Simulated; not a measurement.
GaP (wurtzite, space group No. 186) is relaxed with DFT-r²SCAN with PAW potentials. What lattice parameters of the conventional cell result?

a = 3.842 Å, c = 6.337 Å.

Give the free coordinates with the occupied sites.

In one choice of origin and axes:

```json
[
 {"atom": "Ga", "site": "2b", "symmetry": "3m.", "x": "0.3333", "y": "0.6667", "z": "0.0001"},
 {"atom": "P", "site": "2b", "symmetry": "3m.", "x": "0.3333", "y": "0.6667", "z": "0.3739"}
]
```

Is it a metal or does it have a gap at this level?

A gap of 1.74 eV, direct.

Space group P6_3mc (wurtzite). The first step of the workflow began from a Materials Project structure, measured or hypothetical; the Crystallography Open Database copy checked does not list it. It is not the phase usual at ambient conditions (space group No. 216). Symmetry was held in the r²SCAN relaxation; its stability against distortions is not shown here. Scalar-relativistic: spin–orbit coupling is off unless named, which matters more the heavier the elements.

Potentials: the later of the program's two PAW sets.
